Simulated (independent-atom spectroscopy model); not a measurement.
X-ray reflectivity of CuO / AlAs / BaTiO₃ / CdTe / SiC

Simulated: specular X-ray reflectivity by Parratt recursion with Névot-Croce roughness and Henke factors; no beam divergence or background; θ is the grazing angle of incidence, not 2θ. Photon energy 10000 eV; layers from the top.

| layer | density (g/cm³) | thickness (nm) | roughness of its top (nm) |
| --- | --- | --- | --- |
| CuO | 6.01 | 5.8 | 0.77 |
| AlAs | 3.27 | 5.93 | 0.39 |
| BaTiO₃ | 5.8 | 1.59 | 0.12 |
| CdTe | 5.32 | 6.77 | 0.15 |
| SiC | 3.21 | substrate | 0.16 |

```
θ (°)  log₁₀ R
 0.09    -0.03
 0.13    -0.05
 0.17    -0.07
 0.21    -0.14
 0.25    -0.58
 0.29    -1.14
 0.33    -0.82
 0.37    -0.95
 0.41    -1.28
 0.45    -1.67
 0.49    -1.97
 0.53    -2.40
 0.57    -3.43
 0.61    -3.11
 0.65    -2.75
 0.69    -2.90
 0.73    -3.60
 0.77    -4.37
 0.81    -3.41
 0.85    -3.23
 0.89    -3.21
 0.93    -3.17
 0.97    -3.15
 1.01    -3.27
 1.05    -3.60
 1.09    -4.27
 1.13    -4.76
 1.17    -4.35
 1.21    -4.33
 1.25    -4.64
 1.29    -5.19
 1.33    -5.54
 1.37    -5.14
 1.41    -4.62
 1.45    -4.28
 1.49    -4.15
 1.53    -4.18
 1.57    -4.39
 1.61    -4.79
 1.65    -5.50
```

The reflectivity stays below one half from 0.25° on. Away from its ends the grid shows 5 minima deeper than 0.02 in log₁₀ R, and log₁₀ R is -5.5 at 1.65°.
